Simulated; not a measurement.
Given:

Sn3Te2Se:
Space group P-3m1 (No. 164); a = b = 4.372 Å, c = 10.652 Å, α = β = 90.00°, γ = 120.00°

```
atom  site  symmetry       x       y       z
----  ----  --------  ------  ------  ------
Sn      1b      -3m.  0.0000  0.0000  0.5000
Sn      2d       3m.  0.3333  0.6667  0.1515
Te      2d       3m.  0.6667  0.3333  0.3256
Se      1a      -3m.  0.0000  0.0000  0.0000
```

This is the PBEsol-relaxed structure.

Task: All from PBEsol (plane waves, PAW), unless another level is named. Estimate the electronic character.

Result: no gap, with almost no states at the Fermi level (zero-gap or semimetallic).

Task: What about the gap with spin–orbit coupling?

Result: about 0.20 eV on the mesh and path.

Task: Give the formation energy from the elements (no fitted shifts).

Result: -0.32 eV/atom.

The workflow started from a Materials Project entry (that database holds measured and hypothetical structures alike); the Crystallography Open Database copy checked does not list it. Whether it is the stable phase at ambient conditions was not checked. The cell was relaxed with PBEsol under the symmetry of its start; of distortions, only those at the zone centre were tested. The references are the lowest solids computed at this level, not always the standard phases. Scalar-relativistic: spin–orbit coupling is off unless named, which matters more the heavier the elements.

Potentials: the later of the program's two PAW sets.
